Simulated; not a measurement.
The slice is one period of a {100} plane through atoms; its size isn't given.

Computed with PBEsol (plane waves to 420 eV, PAW, scalar-relativistic). These are valence fields of a PAW run, semicore shells included where kept as valence: close to a nucleus they are smooth pseudo fields.

```
|7788999999888877776666667777888899999988|
|9999999999887777666666666677778899999999|
|9999999988777766665555556666777788999999|
|9999998877776655554444445555667777889999|
|9988887777665544443333334444556677778888|
|8888777766554433332222223333445566777788|
|7777776655443322221111112222334455667777|
|7777666655443322110000001122334455666677|
|6666665544332211000000000011223344556666|
|6666665544332211000000000011223344556666|
|6666665544332211000000000011223344556666|
|7777666655443322110000001122334455666677|
|7777776655443322221111112222334455667777|
|8888777766554433332222223333445566777788|
|9988887777665544443333334444556677778888|
|9999998877776655554444445555667777889999|
|9999999988777766665555556666777788999999|
|9999999999887777666666666677778899999999|
|7788999999888877776666667777888899999988|
|5577999999998877776666667777889999999977|
```
Scale: ten equal steps from -1.28 (start of '0') to -0.14 (end of '9'), in the order '0123456789'. Values: log₁₀ of the valence density in e/Å³. The map has 20 points along u (two characters each, u = 0 at the left) and 20 along v (v = 0 in the bottom row). The scale is logarithmic, as a density can span decades between atoms and voids.

```
|xxxxxx++%%@@@@@@%%##**##%%@@@@@@%%++xxxx|
|xxxx--**%%@@@@%%##******##%%@@@@%%**--xx|
|==++**##%%%%####**++++++**####%%%%##**++|
|%%%%%%%%##****++==------==++****##%%%%%%|
|@@@@@@%%**++==--::::::::::--==++**%%@@@@|
|@@@@@@##**==--::..........::--==**##@@@@|
|@@@@%%##++--::..          ..::--++##%%@@|
|%%%%##**==::..              ..::==**##%%|
|####**++--::..              ..::--++**##|
|##****++--::..              ..::--++****|
|####**++--::..              ..::--++**##|
|%%%%##**==::..              ..::==**##%%|
|@@@@%%##++--::..          ..::--++##%%@@|
|@@@@@@##**==--::..........::--==**##@@@@|
|@@@@@@%%**++==--::::::::::--==++**%%@@@@|
|%%%%%%%%##****++==------==++****##%%%%%%|
|==++**##%%%%####**++++++**####%%%%##**++|
|xxxx--**%%@@@@%%##******##%%@@@@%%**--xx|
|xxxxxx++%%@@@@@@%%##**##%%@@@@@@%%++xxxx|
|xxxxxx==%%@@@@@@%%######%%@@@@@@%%==xxxx|
```
Scale: ten equal steps from 0.02 (start of ' ') to 0.77 (end of '@'), in the order ' .:-=+*#%@'. Values: electron localisation function (ELF). The map has 20 points along u (two characters each, u = 0 at the left) and 20 along v (v = 0 in the bottom row). Points within 0.4 Å of a nucleus are blanked (x), as the pseudised field means little there.

Q: Which relaxed crystal do these maps come from?
A) hypothetical VN (zinc blende)
B) BP (zinc blende)
C) InP (zinc blende)

A: B, BP (zinc blende). Atoms on the slice: B at (0.00, 0.00)

All were relaxed with their symmetry unable to fall. VN is run without spin polarisation. VN was placed on the zincblende prototype; in this space group it isn't among the measured cells at hand, so it is a hypothetical phase, unless it forms under other conditions; the measured ambient cells at hand have space group No. 225.
